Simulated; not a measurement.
ZnS:
```
ZnS
1.0
    3.73813     0.00000     0.00000
   -1.86906     3.23731     0.00000
    0.00000     0.00000     6.14304
Zn S
2 2
Direct
  0.33333   0.66667   0.00059
  0.66667   0.33333   0.50059
  0.33333   0.66667   0.37441
  0.66667   0.33333   0.87441
```

Tensor components refer to the Cartesian frame of this cell.

### Question
Give the proper piezoelectric stress tensor with relaxed ions from the unnamed program at the LDA level (PAW).

### Answer
In C/m², rows x, y, z, Voigt columns; mesh uncertainty up to 0.00.
```
 0.00   0.00   0.00   0.00  -0.11   0.00
 0.00   0.00   0.00  -0.11   0.00   0.00
-0.17  -0.17   0.20   0.00   0.00   0.00
```

The elastic tensor of the same run (GPa):

|  | 1 | 2 | 3 | 4 | 5 | 6 |
|---|---|---|---|---|---|---|
| 1 | 137 | 65.6 | 51.0 | 0.0 | 0.0 | 0.0 |
| 2 | 65.6 | 137 | 51.0 | 0.0 | 0.0 | 0.0 |
| 3 | 51.0 | 51.0 | 164 | 0.0 | 0.0 | 0.0 |
| 4 | 0.0 | 0.0 | 0.0 | 30.5 | 0.0 | 0.0 |
| 5 | 0.0 | 0.0 | 0.0 | 0.0 | 30.5 | 0.0 |
| 6 | 0.0 | 0.0 | 0.0 | 0.0 | 0.0 | 35.9 |

### Question
Convert to strain constants d = e·S.

### Answer
In pC/N:
```
 0.0   0.0   0.0   0.0  -3.7   0.0
 0.0   0.0   0.0  -3.7   0.0   0.0
-1.4  -1.4   2.1   0.0   0.0   0.0
```

Space group P6_3mc (wurtzite). The LDA relaxation kept the symmetry of its start. Signs of piezoelectric constants follow the polarity of the cell as given.

Potentials: the earlier of the program's two PAW sets. The files were generated under PBE; for other functionals the program regenerates the frozen cores, and for LDA and PBEsol the local potential too.
